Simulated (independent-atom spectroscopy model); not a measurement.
**Ion backscattering of Ti₃Cr₉Si₄**

Material: Ti₃Cr₉Si₄, density 6.094 g/cm³ (from a DFT-relaxed cell). Simulated ion backscattering from a thin film (Rutherford cross sections with L'Ecuyer screening, mean atomic weights, no energy loss or resonances); ideal resolution, and atoms about as light as the ion give no peak.

Conditions: 2 MeV ⁴He ions, scattering angle 170°.

| energy (keV) | assignment | relative intensity | kinematic factor | cross section (b/sr) |
| --- | --- | --- | --- | --- |
| 1131 | Si | 14.7 | 0.5657 | 0.247 |
| 1434 | Ti | 28.0 | 0.7170 | 0.626 |
| 1472 | Cr | 100.0 | 0.7362 | 0.746 |

Question: How do the shares of the listed intensity compare with the atomic fractions?

Answer: Cr: 70.1 % of the intensity, 56.2 % of the atoms; Ti: 19.6 % of the intensity, 18.8 % of the atoms; Si: 10.3 % of the intensity, 25.0 % of the atoms. The Rutherford cross section grows roughly as Z².
